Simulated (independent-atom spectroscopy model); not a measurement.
## Microprobe k-ratios of LiScSiO₄

Material: LiScSiO₄, density 3.095 g/cm³ (from a DFT-relaxed cell). k-ratios are calculated against notional pure-element standards by Monte Carlo with 8000 tracks; absorption is included, secondary fluorescence is not, and H to Be give no line. Absorption of lines under 1 keV comes from tables that are poor there, so their k-ratios are uncertain by tens of per cent; lines near an edge of the matrix are ill-defined too.

Beam 10 keV at normal incidence, take-off angle 40°.

```
 line  mass share (%)  k-ratio  k / mass fraction  escaping fraction  mean depth (nm)
Sc Kα            31.2    0.270               0.86               0.98              220
Si Kα            19.5    0.177               0.91               0.89              280
 O Kα            44.4    0.194               0.44               0.33              320
```

Run: 0.50 s of CPU time on 1 thread of Intel(R) Xeon(R) Processor @ 2.60GHz (shared host), peak memory 0.87 GiB. The time includes the standards where they had not yet been cached.
